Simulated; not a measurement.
TiFe (CsCl type) was relaxed and computed twice (plane waves, PAW), once with PBEsol and once with r²SCAN.

```json
[
 {"": "cell", "run 1": "a = 2.916 Å, b = 2.916 Å, c = 2.916 Å, α = 90.00°, β = 90.00°, γ = 90.00°", "run 2": "a = 2.9382 Å, b = 2.9382 Å, c = 2.9382 Å, α = 90.00°, β = 90.00°, γ = 90.00°"},
 {"": "ΔH_f (eV/atom)", "run 1": "-0.47", "run 2": "-0.23"}
]
```

Q: Which run used which functional?

A: Run 1 is PBEsol, run 2 is r²SCAN.

Standing as an ambient phase not checked: TiFe, CsCl type. All cells were relaxed under the symmetry of their starts (and spin orders); stability against distortions was not tested throughout. Rows with no word on spin ran without spin polarisation.

Potentials: the later of the program's two PAW sets.

The program is a plane-wave DFT code.

Formation energies count from the lowest solids of the elements computed at the same level, not from gases.
